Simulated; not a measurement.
NdC$_{2}$:
```
NdC2
1.0
   -1.92424     1.92424     3.20648
    1.92424    -1.92424     3.20648
    1.92424     1.92424    -3.20648
C Nd
2 1
Cartesian
  0.00000   0.00000   2.56346
  0.00000   0.00000   3.84950
  0.00000   0.00000   0.00000
```
Starting moments (μB, in the order of the atoms C C Nd): 0.0 0.0 3.3.

Relaxed with r²SCAN. Special points in fractions of this cell's reciprocal vectors: Γ (0.000, 0.000, 0.000); X (0.000, 0.000, 0.500); P (0.250, 0.250, 0.250); N (0.000, 0.500, 0.000); M (0.500, 0.500, -0.500); S (0.340, 0.660, -0.340); S0 (-0.340, 0.340, 0.340); R (-0.180, 0.180, 0.500); G (0.500, 0.500, -0.180).

### Question
List the band energies nearest the Fermi level at these points for the unnamed program at the r²SCAN level (PAW).

### Answer
In eV from the Fermi level; about four levels below and three above (degenerate sets whole), none deeper than 8.9 eV; points with the same levels are listed once.

```tsv
k	below	above
Γ ↑	-1.53 -1.53 -0.18 -0.18	0.73 0.73 1.07 1.07
X ↑	-2.39 -1.70 -1.61 -1.55	0.47 0.59 0.81
P ↑	-1.75 -1.75 -1.65 -0.15 -0.15	0.57 1.05 1.05
N ↑	-2.86 -1.88 -1.68 -1.57	0.05 0.66 0.66
M ↑	-1.78 -1.41 -1.41 -0.56	0.25 0.78 0.78
S ↑	-3.42 -1.84 -1.65 -1.52	0.13 0.56 0.68
R ↑	-1.91 -1.69 -1.54 -0.55	0.56 0.71 0.71
Γ ↓	-5.41 -5.28 -3.41 -3.41	0.17 0.17 1.32
X ↓	-4.10 -3.83 -3.41 -2.08	2.00 2.18 2.24
P ↓	-6.68 -3.98 -3.98 -2.53	0.13 0.13 2.18
N ↓	-7.27 -5.23 -4.79 -2.66	1.14 1.90 2.13
M ↓	-3.70 -3.70 -2.92 -0.06	2.09 2.13 2.19 2.19
S ↓	-6.29 -5.02 -4.49 -3.34	1.64 1.72 2.15
R ↓	-4.61 -4.11 -3.48 -0.40	1.94 2.12 2.17
```

Space group I4/mmm (MoSi2 or CaC2 type). The workflow started from an entry of the Crystallography Open Database (COD). Its standing as an ambient phase is unchecked. The cell was relaxed with r²SCAN under the symmetry of its start; whether a distortion lowers the energy is not shown. The final state is ferromagnetic, the only order run, not a proven ground state. The cell computed holds one magnetic atom, so no antiferromagnetic order was within reach. The 4f shell is in the valence, and the state reached may lie above the lowest one. Other orbital occupations within this spin state were not tried. No Hubbard U is applied. Spin–orbit coupling is left out wherever it is not named.

Potentials: the later of the program's two PAW sets.
